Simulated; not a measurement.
**Computed properties of CoH₄Cl₂O₂**

CoH4Cl2O2:
```
CELL_PARAMETERS angstrom
      3.64996     4.20515     0.00000
     -3.64996     4.20515     0.00000
     -0.50234     0.00000     3.47598
ATOMIC_POSITIONS crystal
  Co 0.00000 0.00000 0.00000
  H  0.60238 0.78391 0.84873
  H  0.39762 0.21609 0.15127
  H  0.78391 0.60238 0.15127
  H  0.21609 0.39762 0.84873
  Cl 0.23845 0.76155 0.56839
  Cl 0.76155 0.23845 0.43161
  O  0.23870 0.23870 0.00000
  O  0.76130 0.76130 0.00000
```
The run is spin-polarised; directions of the spins, atom by atom: ↑ 0 0 0 0 0 0 0 0.

Space group C2/m (No. 12); conventional cell a = 7.300 Å, b = 8.410 Å, c = 3.512 Å, α = 90.00°, β = 98.22°, γ = 90.00°.

Method: plane-wave PAW r²SCAN+D4. The cell and atoms are relaxed at this level. Other levels are named where they apply.

**Cell and energy**

```json
{
  "volume_per_atom": "11.86 Å³",
  "density": "2.58 g/cm³",
  "Formation energy from the elements (no fitted shifts)": "-1.02 eV/atom"
}
```

**Electronic structure**

```json
{
 "band_gap": "1.51 eV (indirect)",
 "valence_band_maximum": "at Y (k = 0.500, 0.500, 0.000 in fractions of the reciprocal vectors)",
 "conduction_band_minimum": "off the standard path, at k = (0.479, -0.479, 0.469) in fractions of the reciprocal vectors",
 "smallest_direct_gap_on_the_standard_path": "1.64 eV",
 "hole_effective_mass": "2.8, 3.0, 7.3 mₑ (principal values)"
}
```

**Magnetism**

```json
{
 "magnetic_order": "ferromagnetic",
 "net_moment": "0.33 μB per atom"
}
```

**Mechanics**

```json
{
 "Bulk modulus (Birch–Murnaghan fit)": "20.3 GPa",
 "Pressure derivative B′": "10.0"
}
```

**Charges**

```json
{
  "bader_charges": "Co +1.33, H +0.63, Cl -0.68, O -1.24 e"
}
```

The workflow started from a Materials Project entry (that database holds measured and hypothetical structures alike); the Crystallography Open Database files this formula in space group No. 12, but the cells were not matched. Whether it is the stable phase at ambient conditions was not checked. The cell was relaxed with r²SCAN+D4 under the symmetry of its start; its stability against distortions is not shown here. The final state is ferromagnetic, the only order run, not a proven ground state. The cell computed holds one magnetic atom, so no antiferromagnetic order was within reach. Other orbital occupations within this spin state were not tried. No Hubbard U is applied. The references are the lowest solids computed at this level, not always the standard phases (solids in place of the gases).

Potentials: the later of the program's two PAW sets.
